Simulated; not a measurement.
Here is the system:

Ge2Sb2Te5:
```cif
data_Ge6Sb6Te15
_chemical_formula_sum 'Te15 Ge6 Sb6'
_space_group_name_H-M_alt 'R-3m :H'
_space_group_IT_number 166
_space_group_name_Hall '-R 3 2"'
_cell_length_a 4.24044
_cell_length_b 4.24044
_cell_length_c 52.57655
_cell_angle_alpha 90.000
_cell_angle_beta 90.000
_cell_angle_gamma 120.000
loop_
_atom_site_label
_atom_site_type_symbol
_atom_site_symmetry_multiplicity
_atom_site_Wyckoff_symbol
_atom_site_fract_x
_atom_site_fract_y
_atom_site_fract_z
_atom_site_occupancy
Te1 Te 3 a 0.00000 0.00000 0.00000 1
Ge1 Ge 6 c 0.00000 0.00000 0.30069 1
Te2 Te 6 c 0.00000 0.00000 0.39780 1
Sb1 Sb 6 c 0.00000 0.00000 0.10298 1
Te3 Te 6 c 0.00000 0.00000 0.19793 1
```
(The calculation used a cell of 9 atoms; values per cell refer to that cell.)

This is the r²SCAN+D4-relaxed structure.

Problem. All from the unnamed program at the r²SCAN+D4 level (PAW), unless another level is named. Give the Bader charges.

Solution. Te -0.46 to -0.36, Ge +0.44, Sb +0.60 e.

The start of the workflow was typed in or built on a structure type; neither database checked (COD, Materials Project) lists it. It is not the phase usual at ambient conditions (space group No. 164). Symmetry was held in the r²SCAN+D4 relaxation; its stability against distortions is not shown here. Spin–orbit coupling is left out wherever it is not named.

Potentials: the later of the program's two PAW sets.
